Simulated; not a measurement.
Values for one crystal, relaxed and computed with DFT-LDA with PAW potentials; other levels are named.

```yaml
volume_per_atom: 26.16 Å³
electronic_character: no gap, with almost no states at the Fermi level (zero-gap or semimetallic)
zone_centre_stability: no imaginary mode at Γ
Bulk modulus (Birch–Murnaghan fit): 62.2 GPa
Formation energy from the elements (no fitted shifts): -178 meV/atom
Pressure derivative B′: 4.9
highest_zone_centre_frequency: 7.12 THz
```

Pick the material that matches.
A) LuB2Os3, P6/mmm (B on 2c, Os on 3g, Lu on 1a)
B) Hg2SeS, P-4m2 (Hg on 2g, Se on 1d, S on 1b)
C) Te2Pt, P-3m1 (Te on 2d, Pt on 1a)
D) Ba2As, I4/mmm (Ba on 4c, Ba on 4e, As on 4e)

B, Hg2SeS, P-4m2 (Hg on 2g, Se on 1d, S on 1b)

The workflow started from a Materials Project entry (that database holds measured and hypothetical structures alike); the Crystallography Open Database copy checked does not list it. Whether it is the stable phase at ambient conditions was not checked. The cell was relaxed with LDA under the symmetry of its start. As this level gives no gap, phonon frequencies hold no LO–TO term and depend on the k-mesh and smearing (Fermi–Dirac, 0.1 eV here). The references are the lowest solids computed at this level, not always the standard phases. Spin–orbit coupling is left out wherever it is not named.

Potentials: the later of the program's two PAW sets.
